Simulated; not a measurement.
input.yaml

```yaml
crystal:
  lattice:
    - [4.2765861098, 0.0, 0.0]
    - [0.0, 4.2765861098, 0.0]
    - [0.0, 0.0, 4.2765861098]
  atoms:
    - { symbol: Hf, position: [0.0, 0.5, 0.5] }
    - { symbol: Hf, position: [0.5, 0.0, 0.5] }
    - { symbol: Hf, position: [0.5, 0.5, 0.0] }
    - { symbol: Ir, position: [0.0, 0.0, 0.0] }
basis:
  ecutwfc: 420
kpoints:
  mp_grid: { grid: [10, 10, 10] }
hamiltonian:
  xc: pbe
scf:
  occupations: { method: gaussian, width: 0.1 }
output:
  forces: true
  stress: true
  eigenvalues: true
```

Command:
```bash
dft run input.yaml --threads 1 --pin off --max-ram 1331MiB --backend cpu --events-out ev --progress --plain --runs-dir out
```

These are results of DFT PBE, scalar-relativistic, plane waves, PAW, not measurements.

From the run's log, abridged:

```
Pseudopotentials: kind: paw
Pseudopotential: Hf, paw, valence charge 26, recommended cutoff 420 eV (normal)
Pseudopotential: Ir, paw, valence charge 17, recommended cutoff 420 eV (normal)
Functional definition: PBE
Crystal: 4 atoms, lattice volume = 78.215 Å³
Basis set: ecut = 420 eV, 1551 PW (Γ), exchange–correlation on 60×60×60 points (8 copies of the dense FFT grid, shifted against one another)
Bands: 57, of which v1, the nominal top of the filled ones, is band 48 counted from 1 (47 counted from 0)
Symmetry: 48 space group operations
Space group: Pm-3m (ITA 221), of the structure as read, at distance tolerance 4.3e-5 Å
k-points: 56 of 1000
Initial density: superposition of atomic densities (neutral atoms: chi_scale 0, normalization atom), corrected by the library's trained network
Initial wavefunctions: pseudopotential atomic-orbital guess
Functional: x = pbe(κ = 0.804, μ = 0.21951497), c = pbe(β = 0.06672455)
SCF iter   1: F=—  HF=-59100.511902 eV  |F-HF|=—  |Δ(HF+E_count)|=         —  Δρ=6.08e-3  dr2=5.53e-2  ethr=1.77e-3  ⟨swp⟩=4.8  Hψ=9183  notcnv=0  defer=4
SCF iter   2: F=—  HF=-59100.507832 eV  |F-HF|=—  |Δ(HF+E_count)|=   4.07e-3  Δρ=3.36e-3  dr2=1.67e-2  ethr=5.82e-5  ⟨swp⟩=1.1  Hψ=3701  notcnv=0  defer=6
SCF iter   3: F=—  HF=-59100.506064 eV  |F-HF|=—  |Δ(HF+E_count)|=   1.77e-3  Δρ=7.28e-4  dr2=6.06e-4  ethr=1.76e-5  ⟨swp⟩=2.2  Hψ=3706  notcnv=0  defer=6
SCF iter   4: F=—  HF=-59100.505694 eV  |F-HF|=—  |Δ(HF+E_count)|=   3.71e-4  Δρ=4.66e-4  dr2=1.91e-4  ethr=6.38e-7  ⟨swp⟩=2.0  Hψ=5613  notcnv=0  defer=6
SCF iter   5: F=—  HF=-59100.505645 eV  |F-HF|=—  |Δ(HF+E_count)|=   4.84e-5  Δρ=1.27e-4  dr2=1.39e-5  ethr=2.01e-7  ⟨swp⟩=2.0  Hψ=4708  notcnv=0  defer=6
SCF iter   6: F=—  HF=-59100.505765 eV  |F-HF|=—  |Δ(HF+E_count)|=   1.19e-4  Δρ=2.96e-5  dr2=7.19e-7  ethr=1.47e-8  ⟨swp⟩=2.6  Hψ=4996  notcnv=0  defer=6
SCF iter   7: F=-59100.505765 eV  HF=-59100.505765 eV  |F-HF|=1.56e-8  |Δ(HF+E_count)|=   7.89e-8  Δρ=7.08e-6  dr2=3.08e-8  ethr=1.05e-10  ⟨swp⟩=9.6  Hψ=15163  notcnv=0
SCF 1 converged in 7 iterations: F = -59100.505765 eV  dr2 = 3.08e-8
SCF converged after 7 iterations
Free energy (F): -59100.505765 eV
Harris-Foulkes:  -59100.505765 eV  (|F-HF|=1.56e-8)
Internal energy: -59100.480743 eV  (E = F + TS)
E sigma→0 (E₀):  -59100.493254 eV
Entropy (-TS):   -0.025022 eV (-6.255 meV/atom)
Fermi energy:    21.486337 eV
--- Per-component energies (eV) ---
  E_band       = 107.865174
  E_kinetic    = 1897.028903
  E_local      = -15967.825431  (includes V_loc(G=0)·N_el)
  E_nonlocal   = -3659.630312
  E_hartree    = 7453.593159
  E_xc         = -1169.713120
  E_vxc        = -1100.546342  (∫ρ·V_xc dr)
  E_paw        = -30007.740625  (= ΣΔE_a)
  E_vpaw       = 4031.666775  (= ΣTr[D̂ρ^β])
  E_aug_tail   = 0.000045  (compensation charges beyond the density's cutoff)
  E_ewald      = -17646.193362
  E_smearing   = -0.025022  (= −TS)
--- Forces (eV/Å), atoms counted from 1 ---
  atom   1  Hf     0.00000000     0.00000000     0.00000000
  atom   2  Hf     0.00000000     0.00000000     0.00000000
  atom   3  Hf     0.00000000     0.00000000     0.00000000
  atom   4  Ir     0.00000000     0.00000000     0.00000000
--- Stress (GPa, compression-positive) ---
        1.138235       0.000000       0.000000
        0.000000       1.138235       0.000000
        0.000000       0.000000       1.138235
  P = ⅓ Tr σ = 1.1382 GPa (11.382 kbar)
--- Band table (eV; the first three rows and the last of 56) ---
  k-point 0: bands = ["-70.3041", "-40.2341", "-40.1224", "-40.1224", "-27.1481", "-27.1481", "-27.1481", "-9.3029", "-9.3029", "-9.3029", "-8.7852", "-8.7852", "-8.7852", "-8.4852", "-8.4852", "-8.4852", "9.8274", "9.8375", "9.8375", "9.8375", "9.8418", "9.8418", "9.8418", "9.8659", "9.8659", "9.8659", "9.8838", "9.8838", "9.8838", "9.8841", "9.8841", "9.8841", "9.9158", "9.9158", "9.9169", "9.9169", "9.9169", "13.5831", "17.0125", "17.0125", "17.3210", "17.8732", "17.8732", "17.8732", "21.4700", "21.4700", "21.4700", "23.2168", "23.2168", "24.2246", "24.2246", "24.2246", "26.4913", "26.4913", "26.4913", "27.3097", "27.3097"]
  k-point 1: bands = ["-70.3041", "-40.2317", "-40.1248", "-40.1224", "-27.1481", "-27.1480", "-27.1480", "-9.2919", "-9.2919", "-9.2861", "-8.7892", "-8.7892", "-8.7871", "-8.5086", "-8.4938", "-8.4938", "9.8290", "9.8379", "9.8379", "9.8387", "9.8416", "9.8428", "9.8428", "9.8650", "9.8664", "9.8664", "9.8828", "9.8828", "9.8828", "9.8832", "9.8841", "9.8841", "9.9136", "9.9150", "9.9154", "9.9154", "9.9158", "13.7115", "17.0701", "17.0992", "17.4143", "17.9196", "17.9462", "17.9462", "21.3845", "21.5073", "21.5073", "22.8627", "23.2467", "23.8795", "23.8795", "24.0843", "26.4472", "26.6409", "26.6409", "26.9704", "27.2461"]
  k-point 2: bands = ["-70.3041", "-40.2248", "-40.1318", "-40.1223", "-27.1481", "-27.1480", "-27.1480", "-9.2611", "-9.2611", "-9.2367", "-8.8018", "-8.8018", "-8.7921", "-8.5754", "-8.5163", "-8.5163", "9.8336", "9.8391", "9.8391", "9.8410", "9.8421", "9.8458", "9.8458", "9.8627", "9.8680", "9.8680", "9.8794", "9.8799", "9.8799", "9.8819", "9.8839", "9.8839", "9.9073", "9.9097", "9.9113", "9.9113", "9.9158", "14.0868", "17.1818", "17.3392", "17.7074", "18.0518", "18.1582", "18.1582", "21.1511", "21.5648", "21.5648", "21.9829", "23.2553", "23.2553", "23.3394", "23.7678", "26.0688", "26.3451", "26.4692", "26.4692", "26.9142"]
  k-point 55: bands = ["-70.3041", "-40.1591", "-40.1591", "-40.1591", "-27.1496", "-27.1496", "-27.1496", "-9.5947", "-9.2241", "-9.2241", "-9.2241", "-8.5146", "-8.5146", "-8.5088", "-8.5088", "-8.5088", "9.8161", "9.8161", "9.8161", "9.8187", "9.8226", "9.8226", "9.8514", "9.8514", "9.8514", "9.8832", "9.8832", "9.8832", "9.9001", "9.9001", "9.9001", "9.9098", "9.9098", "9.9224", "9.9224", "9.9224", "9.9288", "16.6251", "16.9418", "16.9418", "16.9418", "19.5171", "19.5171", "20.9407", "20.9407", "20.9407", "22.0228", "22.0228", "22.0228", "22.5658", "22.6458", "22.6458", "22.6458", "25.9158", "25.9158", "25.9158", "26.8884"]
```

The calculation finished and met its thresholds.

Spin–orbit coupling is left out, which can shift energies with elements as heavy as these.

Timing: the PBE single point behind this (4 atoms in its input) took 13 s of wall time on one thread (processor not recorded). The program was a development build.
